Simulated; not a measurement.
YSiNO$_{2}$ in space group P4/mmm (No. 123; Y on 1b, Si on 1c, N on 1d, O on 2f) under volume change, plane-wave PAW r²SCAN, shape and atoms relaxed at each volume.

```
V (Å³/atom)  E − E(relaxed) (meV/atom)  P (GPa)  gap on the k-mesh (eV)
-----------  -------------------------  -------  ----------------------
8.613                             74.3    30.28                    2.03
8.897                             31.2    18.58                    2.05
9.181                              [?]      [?]                     [?]
9.465                              0.0     0.01                    2.08
9.749                              6.6    -7.32                    2.09
10.033                            25.3   -13.59                    2.10
10.317                             [?]      [?]                     [?]
```

What belongs in the gaps?


- 10.317, E − E(relaxed) (meV/atom): 54.3
- 10.317, P (GPa): -18.94
- 10.317, gap on the k-mesh (eV): 1.92
- 9.181, E − E(relaxed) (meV/atom): 7.4
- 9.181, P (GPa): 8.57
- 9.181, gap on the k-mesh (eV): 2.07

What does a third-order Birch–Murnaghan fit give for V₀, B₀ and B′?

V₀ = 9.47 Å³/atom, B₀ = 263 GPa, B′ = 4.2.

The start of the workflow was typed in or built on a structure type; neither database checked (COD, Materials Project) lists it. COD files the formula under space group No. 15, 63, so this cell is another polymorph or a model. Its standing as an ambient phase is unchecked. The r²SCAN relaxation kept the symmetry of its start; its stability against distortions is not shown here. The run is not spin-polarised. Scalar-relativistic: spin–orbit coupling is off unless named, which matters more the heavier the elements.

Potentials: the earlier of the program's two PAW sets. The files were generated under PBE; for other functionals the program regenerates the frozen cores, and for LDA and PBEsol the local potential too.
